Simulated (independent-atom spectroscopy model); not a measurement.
Calculated: angle-resolved photoelectron peak ratio of a uniform film on a substrate, with effective attenuation lengths from TPP-2M inelastic mean free paths (nominal band gaps) corrected for elastic scattering by the single-scattering albedo, Dirac-Hartree-Slater cross sections, magic-angle geometry in the dipole approximation. Angles are from the surface normal. Film Ir (20.4 g/cm³) on Al₂O₃ (3.95 g/cm³), photon energy 1486.7 eV, peaks Ir 4d5/2 (film) and O 1s (substrate).

Attenuation lengths: 1.07 nm for the film peak in the film, 0.903 nm for the substrate peak in the film and 2.06 nm in the substrate.

**Question.** The model is R = R∞·[1 − exp(−d/(L_f cos θ))]/exp(−d/(L_s cos θ)), with L_f and L_s the lengths of the film and substrate peaks in the film, and R∞ = 1.768 the ratio of the two bulk signals. How thick is the film?

```tsv
emission angle (°)	film/substrate ratio
0	4.51
10	4.64
20	5.07
30	5.96
40	7.71
45	9.21
50	11.5
55	15.4
```

**Answer.** d = 1.2 nm. At normal emission 1 − exp(−d/L_f) = 0.675 and exp(−d/L_s) = 0.265, which gives R ≈ 4.51.
